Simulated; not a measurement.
Zn:
```yaml
crystal:
  lattice:
    - [2.53799, 0.00000, 0.00000]
    - [-1.26900, 2.19797, 0.00000]
    - [0.00000, 0.00000, 26.00000]
  atoms:
    - { symbol: Zn, position: [0.00000, 0.00000, 0.50000] }
```
The layer is periodic in x and y and isolated along z.

In-plane strain on the PBE-relaxed layer, atoms relaxed; the unnamed program at the PBE level (PAW). Strained cells keep their symmetry and size, so buckling under compression is not allowed; words on stability below refer to the unstrained layer.

```json
[
 {"strain x / y (%)": "-4 / -4", "ΔE (meV/atom)": "___", "tension xx (N/m)": "___", "tension yy (N/m)": "___", "work function (eV)": "___"},
 {"strain x / y (%)": "-2 / -2", "ΔE (meV/atom)": "12.1", "tension xx (N/m)": "-1.87", "tension yy (N/m)": "-1.87", "work function (eV)": "4.17"},
 {"strain x / y (%)": "-1 / 0", "ΔE (meV/atom)": "1.2", "tension xx (N/m)": "-0.71", "tension yy (N/m)": "-0.15", "work function (eV)": "4.13"},
 {"strain x / y (%)": "0 / 0", "ΔE (meV/atom)": "0.0", "tension xx (N/m)": "-0.01", "tension yy (N/m)": "-0.01", "work function (eV)": "4.11"},
 {"strain x / y (%)": "1 / 0", "ΔE (meV/atom)": "0.8", "tension xx (N/m)": "0.44", "tension yy (N/m)": "0.21", "work function (eV)": "4.10"},
 {"strain x / y (%)": "2 / 2", "ΔE (meV/atom)": "9.3", "tension xx (N/m)": "1.26", "tension yy (N/m)": "1.26", "work function (eV)": "4.06"},
 {"strain x / y (%)": "4 / 4", "ΔE (meV/atom)": "___", "tension xx (N/m)": "___", "tension yy (N/m)": "___", "work function (eV)": "___"}
]
```

What belongs in the gaps?


- -4 / -4, ΔE (meV/atom): 53.5
- -4 / -4, tension xx (N/m): -4.37
- -4 / -4, tension yy (N/m): -4.37
- -4 / -4, work function (eV): 4.23
- 4 / 4, ΔE (meV/atom): 34.4
- 4 / 4, tension xx (N/m): 2.19
- 4 / 4, tension yy (N/m): 2.19
- 4 / 4, work function (eV): 4.03

Space group P6/mmm (flat triangular-type). The layer was typed in or built on a layer type; whether it exists free-standing was not checked. It is flat by the symmetry kept. The cell was relaxed with PBE under the symmetry of its start; its stability against distortions is not shown here.

Potentials: the later of the program's two PAW sets.
